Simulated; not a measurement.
A starting guess for NiRhN$_{2}$:

```yaml
crystal:
  lattice:
    - [1.41180, 0.81510, 5.93750]
    - [-1.41180, 0.81510, 5.93750]
    - [0.00000, -1.63020, 5.93750]
  atoms:
    - { symbol: Rh, position: [0.50000, 0.50000, 0.50000] }
    - { symbol: Ni, position: [0.00000, 0.00000, 0.00000] }
    - { symbol: N, position: [0.88776, 0.88776, 0.88776] }
    - { symbol: N, position: [0.11224, 0.11224, 0.11224] }
```

Spin-polarised; directions of the starting spins, atom by atom: ↑ ↑ 0 0.

Q: What pressure and largest force component does the unnamed program at the r²SCAN level (PAW) find here?

A: 34.5 GPa and 5.86 eV/Å.

Q: Cell and atoms are relaxed under the start's symmetry. What changes?

A: The volume grows by 5.9 % and the energy changes by -400 meV/atom; space group R-3m. Structure at the end of this first relaxation, on a coarse k-mesh:
```yaml
crystal:
  lattice:
    - [1.46913, 0.84820, 5.80614]
    - [-1.46913, 0.84820, 5.80614]
    - [0.00000, -1.69640, 5.80614]
  atoms:
    - { symbol: Rh, position: [0.50000, 0.50000, 0.50000] }
    - { symbol: Ni, position: [0.00000, 0.00000, 0.00000] }
    - { symbol: N, position: [0.89880, 0.89880, 0.89880] }
    - { symbol: N, position: [0.10120, 0.10120, 0.10120] }
```

The start of the workflow was typed in or built on a structure type; neither database checked (COD, Materials Project) lists it. Its standing as an ambient phase is unchecked. The cell was relaxed with r²SCAN under the symmetry of its start; its stability against distortions is not shown here. The relaxation began spin-polarised and ended with a small moment of 0.51 μB per cell, mostly on Ni; other magnetic states may lie lower. Its formation energy is positive at this level, so the cell may be metastable or incomplete.

Potentials: the earlier of the program's two PAW sets. The files were generated under PBE; for other functionals the program regenerates the frozen cores, and for LDA and PBEsol the local potential too.
